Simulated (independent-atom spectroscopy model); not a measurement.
# X-ray reflectivity of CdTe / Nb / Hf / SiO₂

Calculated: specular X-ray reflectivity by Parratt recursion with Névot-Croce roughness and Henke factors; no beam divergence or background; θ is the grazing angle of incidence, not 2θ. Photon energy 8047.8 eV; layers from the top.

| layer | density (g/cm³) | thickness (nm) | roughness of its top (nm) |
| --- | --- | --- | --- |
| CdTe | 5.26 | 36.8 | 0.67 |
| Nb | 8.07 | 3.23 | 0.97 |
| Hf | 11.33 | 5.49 | 0.72 |
| SiO₂ | 2.2 | substrate | 0.7 |

| θ (°) | log₁₀ R |
| --- | --- |
| 0.07 | -0.02 |
| 0.09 | -0.03 |
| 0.11 | -0.04 |
| 0.13 | -0.05 |
| 0.15 | -0.06 |
| 0.17 | -0.07 |
| 0.19 | -0.08 |
| 0.21 | -0.10 |
| 0.23 | -0.12 |
| 0.25 | -0.14 |
| 0.27 | -0.19 |
| 0.29 | -0.28 |
| 0.31 | -0.52 |
| 0.33 | -0.66 |
| 0.35 | -0.88 |
| 0.37 | -1.71 |
| 0.39 | -0.83 |
| 0.41 | -1.00 |
| 0.43 | -2.56 |
| 0.45 | -1.24 |
| 0.47 | -1.05 |
| 0.49 | -1.44 |
| 0.51 | -2.66 |
| 0.53 | -1.60 |
| 0.55 | -1.46 |
| 0.57 | -1.87 |
| 0.59 | -4.40 |
| 0.61 | -2.20 |
| 0.63 | -1.98 |
| 0.65 | -2.35 |
| 0.67 | -3.57 |
| 0.69 | -2.53 |
| 0.71 | -2.31 |
| 0.73 | -2.64 |
| 0.75 | -4.49 |
| 0.77 | -2.78 |
| 0.79 | -2.43 |
| 0.81 | -2.57 |
| 0.83 | -3.35 |
| 0.85 | -3.59 |
| 0.87 | -2.76 |
| 0.89 | -2.66 |
| 0.91 | -2.99 |
| 0.93 | -4.43 |
| 0.95 | -3.47 |
| 0.97 | -3.02 |
| 0.99 | -3.09 |
| 1.01 | -3.72 |
| 1.03 | -4.40 |
| 1.05 | -3.44 |

The reflectivity stays below one half from 0.31° on. Away from its ends the grid shows 9 minima deeper than 0.02 in log₁₀ R, and log₁₀ R is -3.4 at 1.05°.
